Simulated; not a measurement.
Crystals of one structure type (rock salt), relaxed and computed with plane-wave PAW PBEsol.

```json
[
 {"crystal": "AlRu", "a (Å)": "4.930", "ΔH_f (eV/atom)": "0.22", "B₀ by P(V) fit (GPa)": "156", "highest Γ mode, no LO–TO term (cm⁻¹)": "335"},
 {"crystal": "ZrRu", "a (Å)": "5.287", "ΔH_f (eV/atom)": "0.10", "B₀ by P(V) fit (GPa)": "154", "highest Γ mode, no LO–TO term (cm⁻¹)": "170"},
 {"crystal": "NbRu", "a (Å)": "…", "ΔH_f (eV/atom)": "…", "B₀ by P(V) fit (GPa)": "…", "highest Γ mode, no LO–TO term (cm⁻¹)": "…"},
 {"crystal": "MoRu", "a (Å)": "5.043", "ΔH_f (eV/atom)": "0.95", "B₀ by P(V) fit (GPa)": "236", "highest Γ mode, no LO–TO term (cm⁻¹)": "92"},
 {"crystal": "NbAg", "a (Å)": "5.381", "ΔH_f (eV/atom)": "1.19", "B₀ by P(V) fit (GPa)": "135", "highest Γ mode, no LO–TO term (cm⁻¹)": "175"},
 {"crystal": "NbIr", "a (Å)": "5.214", "ΔH_f (eV/atom)": "0.14", "B₀ by P(V) fit (GPa)": "220", "highest Γ mode, no LO–TO term (cm⁻¹)": "128"}
]
```

Fill in the missing entries.


- NbRu, a (Å): 5.134
- NbRu, ΔH_f (eV/atom): 0.43
- NbRu, B₀ by P(V) fit (GPa): 206
- NbRu, highest Γ mode, no LO–TO term (cm⁻¹): 189

Typed or built starts, not in the databases checked: AlRu, rock salt; ZrRu, rock salt; NbRu, rock salt; MoRu, rock salt; NbAg, rock salt; NbIr, rock salt. Unstable at this level: AlRu, rock salt; ZrRu, rock salt; NbRu, rock salt; MoRu, rock salt; NbAg, rock salt; NbIr, rock salt. All cells were relaxed under the symmetry of their starts (and spin orders); stability against distortions was not tested throughout. Rows with no word on spin ran without spin polarisation. Spin–orbit coupling is left out wherever it is not named.

Potentials: the earlier of the program's two PAW sets. The files were generated under PBE; for other functionals the program regenerates the frozen cores, and for LDA and PBEsol the local potential too.

Formation energies count from the lowest solids of the elements computed at the same level, not from gases.
